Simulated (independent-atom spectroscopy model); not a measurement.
**TlPPbS₄: X-ray fluorescence**

Material: TlPPbS₄, density 5.078 g/cm³ (from a DFT-relaxed cell). Calculated with the Sherman equation for a thick sample under monochromatic light: primary fluorescence only, ideal detector. Only a fixed set of main lines is modelled (Kα, Kβ; from Sc Lℓ, Lη, Lα, Lβ1-4,6,15, Lγ1-3; from Gd Mα and Mβ, which are rough), and Siegbahn partners within 80 eV are merged at their weighted mean. Lines under 1 keV or 0.3 % are left out.

Conditions: 40 keV photons, incidence 45°, take-off 45° from the surface.

```csv
energy (keV),assignment,relative intensity,depth (μm)
2.270,"Tl Mα1,2",1.8,1.6
2.347,"Pb Mα1,2",2.2,1.7
2.362,Tl Mβ,1.1,1.7
2.444,Pb Mβ,0.98,1.4
8.953,Tl Lℓ,3.6,9.2
9.184,Pb Lℓ,4.2,9.8
10.172,Tl Lα2,9.6,12
10.268,Tl Lα1,86.5,13
10.450,Pb Lα2,11.1,13
10.551,Pb Lα1,100.0,14
10.994,Tl Lη,1.7,15
11.349,Pb Lη,2.0,16
11.812,Tl Lβ6,1.7,18
11.931,Tl Lβ4,11.9,18
12.142,Pb Lβ6,2.0,19
12.213,Tl Lβ1,79.8,19
12.269,"Tl Lβ2,15",27.4,19
12.307,Pb Lβ4,13.6,19
12.390,Tl Lβ3,14.4,19
12.614,Pb Lβ1,93.9,20
12.620,"Pb Lβ2,15",31.9,20
12.794,Pb Lβ3,10.6,14
14.291,Tl Lγ1,11.3,13
14.625,Tl Lγ2,2.4,14
14.738,Tl Lγ3,2.5,12
14.765,Pb Lγ1,11.7,12
15.097,Pb Lγ2,2.4,13
15.216,Pb Lγ3,2.5,12
```

The depth is the 1/e sampling depth of each line in this geometry.

No peak is listed for P, S: its lines are not excited, lie outside the range or fall under the cut.
